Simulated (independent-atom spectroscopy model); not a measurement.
Simulated: angle-resolved photoelectron peak ratio of a uniform film on a substrate, with effective attenuation lengths from TPP-2M inelastic mean free paths (nominal band gaps) corrected for elastic scattering by the single-scattering albedo, Dirac-Hartree-Slater cross sections, magic-angle geometry in the dipole approximation. Angles are from the surface normal. Film Ta (15.14 g/cm³) on InP (4.81 g/cm³), photon energy 1486.7 eV, peaks Ta 4d5/2 (film) and In 3d5/2 (substrate).

Attenuation lengths: 1.56 nm for the film peak in the film, 1.34 nm for the substrate peak in the film and 1.98 nm in the substrate.

Q: The model is R = R∞·[1 − exp(−d/(L_f cos θ))]/exp(−d/(L_s cos θ)), with L_f and L_s the lengths of the film and substrate peaks in the film, and R∞ = 1.410 the ratio of the two bulk signals. How thick is the film?

```
emission angle (°)  film/substrate ratio
                 0                  11.2
                10                  11.7
                20                  13.2
                30                  16.5
                40                  23.9
                45                  30.9
                50                  43.1
                55                  66.6
```

A: d = 3.0 nm. At normal emission 1 − exp(−d/L_f) = 0.854 and exp(−d/L_s) = 0.107, which gives R ≈ 11.2.
